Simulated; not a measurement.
An input:

Input:
```yaml
crystal:
  lattice:
    - [1.6912566836, -5.1598544003, 0.0]
    - [1.6912566836, 5.1598544003, 0.0]
    - [0.0, 0.0, 4.2755867682]
  atoms:
    - { symbol: Hf, position: [0.8578925029, 0.1421074971, 0.75] }
    - { symbol: Hf, position: [0.1421074971, 0.8578925029, 0.25] }
    - { symbol: Pt, position: [0.5926443767, 0.4073556233, 0.75] }
    - { symbol: Pt, position: [0.4073556233, 0.5926443767, 0.25] }
kpoints:
  mp_grid: { grid: [13, 13, 10] }
  band_path:
    path:
      - [[0.0, 0.0, 0.0], [-0.5, 0.5, 0.0], [-0.2768586492, 0.7231413508, 0.0]]  # Γ-Y-C_0
      - [[0.2768586492, 0.2768586492, 0.0], [0.0, 0.0, 0.0], [0.0, 0.0, 0.5], [0.2768586492, 0.2768586492, 0.5]]  # Σ_0-Γ-Z-A_0
      - [[-0.2768586492, 0.7231413508, 0.5], [-0.5, 0.5, 0.5], [-0.5, 0.5, 0.0]]  # E_0-T-Y
      - [[0.0, 0.0, 0.0], [0.0, 0.5, 0.0], [0.0, 0.5, 0.5], [0.0, 0.0, 0.5], [-0.5, 0.5, 0.5]]  # Γ-S-R-Z-T
    npoints: 10
hamiltonian:
  xc: r2scan
  pseudopotentials: { kind: paw }
scf:
  n_extra_bands: 8
  convergence: { dr2_threshold: 0.0000000001 }
  occupations: { method: gaussian, width: 0.1 }
checkpoint: { write: metal.run }
output:
  forces: true
  stress: true
  eigenvalues: true
  cutoff_correction: 700 eV
  dos:
    e_range: [-15.0, 12.0]
    de: 0.05
    nscf_kmesh: { grid: [19, 19, 15] }
    projected: { site_lists: { cell: [Hf, Pt] } }
```

Question: How many symmetry operations and irreducible k-points will the run report?

Answer: 8 operations, 294 of 1690 k-points.

Question: With a cutoff of 500 eV, how many plane waves at Γ?

Answer: 1903.

It took around 6 core-minutes (rough) on shared server cores.

Space group Cmcm. The workflow started from a Materials Project entry (that database holds measured and hypothetical structures alike); the Crystallography Open Database copy checked does not list it. COD files the formula under space group No. 221, so this cell is another polymorph or a model. Its standing as an ambient phase is unchecked. The r²SCAN relaxation kept the symmetry of its start; its stability against distortions is not shown here. No spin polarisation was allowed. Spin–orbit coupling is left out wherever it is not named.

Potentials: the later of the program's two PAW sets.

The program is a plane-wave DFT code.
